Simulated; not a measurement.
The relaxed structure here is a generated cell of NbP: the first start was made by placing the elements on the sites of a structure type, and the end was not matched to a known phase here, so it may be hypothetical.

The end point of a relaxation of NbP. Space group Cmcm (No. 63). Level of theory: r2SCAN (plane waves to 500 eV, PAW, scalar-relativistic).

```xyz
4
Lattice="1.6015 -4.4609 0.0000 1.6015 4.4609 0.0000 0.0000 0.0000 4.3243" Properties=species:S:1:pos:R:3 pbc="T T T"
P      1.6015    -0.8545     1.0811
P      1.6015     0.8545     3.2432
Nb     1.6015    -3.3748     1.0811
Nb     1.6015     3.3748     3.2432
```

| Property | Value |
|---|---|
| Volume per atom | 15.45 Å³ |
| Band gap | zero (metallic) |
| Density of states at the Fermi level | about 0.46 states/eV/atom (0.05 eV Fermi–Dirac broadening, 15×15×11 k-mesh) |
| Shortest distances | Nb–P 2.52 Å; P–P 2.76 Å; Nb–Nb 3.06 Å |
| k-mesh | 15×15×11 |

Band energies at high-symmetry points (eV from the Fermi level; labels of this space group; no spin-orbit coupling), from −5 eV up to 1.0 eV:

```
point                                       energies
-----  ---------------------------------------------
Γ      -4.13 -2.65 -2.63 -1.91 -1.48 -0.06 0.22 0.94
Y            -3.17 -2.92 -1.98 -1.67 -0.43 0.49 0.91
C0                -4.60 -3.76 -2.69 -1.30 -0.31 0.19
Σ0                -4.60 -3.76 -2.69 -1.30 -0.31 0.19
Z                -3.41 -3.41 -3.13 -3.13 -1.51 -1.51
A0     -4.94 -4.94 -2.84 -2.84 -0.37 -0.37 0.57 0.57
E0     -4.94 -4.94 -2.84 -2.84 -0.37 -0.37 0.57 0.57
T      -3.13 -3.13 -2.28 -2.28 -1.77 -1.77 0.64 0.64
```

No spin polarisation in the result.

The run could not lose the symmetry of its start; a randomly shaken copy of 8 atoms returns to this structure.
